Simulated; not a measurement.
**What DFT gives for LiIn₃**

```yaml
crystal:
  lattice:
    - [3.51290, 5.17439, 0.00000]
    - [3.51290, -5.17439, 0.00000]
    - [0.00000, 0.00000, -4.69469]
  atoms:
    - { symbol: In, position: [0.30790, 0.11790, 0.75000] }
    - { symbol: In, position: [0.69210, 0.88210, 0.25000] }
    - { symbol: In, position: [0.11790, 0.30790, 0.25000] }
    - { symbol: In, position: [0.88210, 0.69210, 0.75000] }
    - { symbol: Li, position: [0.36790, 0.63210, 0.75000] }
    - { symbol: Li, position: [0.63210, 0.36790, 0.25000] }
    - { symbol: In, position: [0.82490, 0.17510, 0.75000] }
    - { symbol: In, position: [0.17510, 0.82490, 0.25000] }
```

Method: PBE, no spin polarisation; PAW, plane waves to 420 eV, 6×6×7 Γ-centred mesh, fermi-dirac occupations (width 0.1 eV), atoms fixed.

Charges: Bader charges in e: Li +0.86, In -0.31 to -0.23. In the mean Li gives up most and In takes most.
Electronic structure: It is a metal, with about 3.1 states/eV a cell as the mean within 0.25 eV of the Fermi level, mostly In p (68 %) and In s (26 %).
Formation energy: 0.00 eV an atom against the elements' usual phases (free molecules for gases, crystals otherwise, with no correction for O₂ or N₂), too near zero to call. Relaxing would lower it.
Forces: The largest is on In2 (and as large on other atoms): 1.28 eV/Å, components (-1.27, -0.14, 0.00). It makes 119° with the line to a nearest neighbour, In7 at 2.90 Å.

Origin: a known structure type with other elements, at an estimated volume, so it need not be a known compound.

Cost: the run behind this (8 atoms in its input) took 91 s on one thread (processor not recorded). The program was a development build.
